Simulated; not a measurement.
NiH (rock salt, space group No. 225), a = 3.723 Å, b = 3.723 Å, c = 3.723 Å, α = 90.00°, β = 90.00°, γ = 90.00°; the cell used has 2 atoms.

This is the PBE-relaxed structure.

Task: All from plane-wave PAW PBE, unless another level is named. Estimate the highest zone-centre frequency.

Result: 510 cm^-1.

Task: Give the Young's modulus.

Result: 179 GPa.

Space group Fm-3m (rock salt). The first step of the workflow began from a Materials Project structure, measured or hypothetical; the Crystallography Open Database copy checked does not list it. Whether it is the stable phase at ambient conditions was not checked. The PBE relaxation kept the symmetry of its start; of distortions, only those at the zone centre were tested. No spin polarisation was allowed. As this level gives no gap, phonon frequencies hold no LO–TO term and depend on the k-mesh and smearing (Fermi–Dirac, 0.1 eV here).

Potentials: the later of the program's two PAW sets.
